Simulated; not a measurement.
HfGe2N4:
```yaml
crystal:
  lattice:
    - [3.16488, 0.00000, 0.00000]
    - [-1.58244, 2.74087, 0.00000]
    - [0.00000, 0.00000, 41.00000]
  atoms:
    - { symbol: N, position: [0.33333, 0.66667, 0.41154] }
    - { symbol: Ge, position: [0.66667, 0.33333, 0.42561] }
    - { symbol: N, position: [0.66667, 0.33333, 0.47141] }
    - { symbol: Hf, position: [0.00000, 0.00000, 0.50000] }
    - { symbol: N, position: [0.33333, 0.66667, 0.52859] }
    - { symbol: Ge, position: [0.33333, 0.66667, 0.57439] }
    - { symbol: N, position: [0.66667, 0.33333, 0.58846] }
```
Free-standing layer in the xy plane with vacuum along z and no interaction between images.

Relaxed with PBE.

Q: All from the unnamed program at the PBE level (PAW), unless another level is named. Give the gap with spin–orbit coupling.

A: 1.14 eV.

Q: Next, the electron effective mass with spin–orbit coupling, in the valley at Γ?

A: 0.20 mₑ.

Space group P-3m1 (MA2Z4 (octahedral core, outer Z over the far inner Z)-type). The layer was typed in or built on a layer type; whether it exists free-standing was not checked. The PBE relaxation kept the symmetry of its start; whether a distortion lowers the energy is not shown. No spin polarisation was allowed. Scalar-relativistic: spin–orbit coupling is off unless named, which matters more the heavier the elements.

Potentials: the later of the program's two PAW sets.
